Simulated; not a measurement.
Data:

ZrTa:
```
CELL_PARAMETERS angstrom
      2.84895     0.00000     0.00000
      0.00000     2.84895     0.00000
      0.00000     0.00000     4.85723
ATOMIC_POSITIONS crystal
  Ta 0.00000 0.00000 0.00000
  Zr 0.50000 0.50000 0.50000
```

This is the PBEsol-relaxed structure.

Q: All from PBEsol in a plane-wave PAW code, unless another level is named. Predict the bulk modulus (Birch–Murnaghan fit).

A: 1380 kbar.

Q: Give the highest zone-centre frequency.

A: 108 cm⁻¹.

Space group P4/mmm (L1₀ or tetragonal B2). The start of the workflow was typed in or built on a structure type; neither database checked (COD, Materials Project) lists it. Its standing as an ambient phase is unchecked. The PBEsol relaxation kept the symmetry of its start. At this level the phase is mechanically unstable. No spin polarisation was allowed. Its formation energy is positive at this level, so the cell may be metastable or incomplete. As this level gives no gap, phonon frequencies hold no LO–TO term and depend on the k-mesh and smearing (Fermi–Dirac, 0.1 eV here). On the denser mesh and wider smearing of the elastic run this cell carries a stress of 0.4 GPa. Scalar-relativistic: spin–orbit coupling is off unless named, which matters more the heavier the elements.

Potentials: the earlier of the program's two PAW sets. The files were generated under PBE; for other functionals the program regenerates the frozen cores, and for LDA and PBEsol the local potential too.
